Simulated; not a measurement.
The relaxed structure here is a generated cell of W2C: the first start was made by placing the elements on the sites of a structure type, and the end was not matched to a known phase here, so it may be hypothetical.

A relaxed structure of W2C. Calculation: PBE (plane waves to 420 eV, PAW, scalar-relativistic).

```xyz
6
Lattice="4.4922 0.0000 0.0000 0.0000 4.4922 0.0000 0.0000 0.0000 4.4922" Properties=species:S:1:pos:R:3 pbc="T T T"
W      3.3692     3.3692     3.3692
W      3.3692     1.1231     1.1231
W      1.1231     3.3692     1.1231
W      1.1231     1.1231     3.3692
C      0.0000     0.0000     0.0000
C      2.2461     2.2461     2.2461
```

**Question.** Determine the symmetry and give the standard cell with its independent sites.

**Answer.** Space group Pn-3m, origin choice 1 (No. 224); a = b = c = 4.492 Å, α = β = γ = 90.00°

```
atom  site  symmetry       x       y       z
----  ----  --------  ------  ------  ------
W       4c      .-3m  0.7500  0.7500  0.7500
C       2a      -43m  0.0000  0.0000  0.0000
```

This is the AFLOW prototype A2B_cP6_224_b_a (C3, as in Cu2O).

**Question.** Give the shortest distances between elements (the closest pairs, up to four, under 3.6 Å).

**Answer.** C–W 1.95 Å; W–W 3.18 Å.

```yaml
volume_per_atom: 15.11 Å³
band_gap: zero (metallic)
Density of states at the Fermi level: about 0.60 states/eV/atom (0.05 eV Fermi–Dirac broadening, 10×10×10 k-mesh)
```

No spin polarisation in the result.

The run could not lose the symmetry of its start: the end is stationary, and may be a saddle point rather than a minimum.

All atoms sit on sites fixed by symmetry, so only the cell could relax.
